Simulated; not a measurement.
CmTe in the zincblende structure

Method: PBE+U (U_eff = 4 eV on Cm 5f), scalar-relativistic; collinear spin; PAW, 420 eV, Γ-centred 4×4×4 mesh, 0.05 eV Gaussian smearing. The datasets are the program's generated set soft_2.

```
CELL_PARAMETERS angstrom
0.00000 3.53232 3.53232
3.53232 0.00000 3.53232
3.53232 3.53232 0.00000
ATOMIC_POSITIONS crystal
Cm 0.00000 0.00000 0.00000
Te 0.25000 0.25000 0.25000
```

This is a trial structure: such lanthanide and actinide compounds mostly take the rock-salt structure.

Starting moments: Cm 7.9 μB on each such atom, all parallel.

The open shells were started in several ways at this geometry:
- carried from the relaxation
- from atoms, symmetry kept, no search for lower states
- from atoms, default search
- typed occupation matrices (real harmonics drawn at random), symmetry off
- typed occupation matrices (random orbitals), symmetry off
- from atoms, wider search

(1) Do they end in different states?

Answer:

(1) No. All 6 end within 0.5 meV/atom, with a gap of zero (metallic), spin moments Cm 7.17; Te -0.07 μB and occupations Cm1 up: 1.00 1.00 1.00 1.00 1.00 1.00 1.00; Cm1 down: 0.01 0.01 0.01 0.01 0.01 0.01 0.01.

These numbers lack spin–orbit coupling. Site moments are of spin, integrated over atomic spheres. The k-mesh is coarse, so small energy differences aren't converged.

Run times: 7 of the runs behind this (inputs of 2 atoms) needed 3.8 to 50 s of wall time each (median 5.3 s), on 2 threads of Arm Neoverse V1. Launch command: `dft run input.yaml --threads 2 --pin off --max-ram 3072MiB --backend cpu --events-out ev --progress --plain --runs-dir out`. The hosts were shared, so the times are rough. The program was a development build.
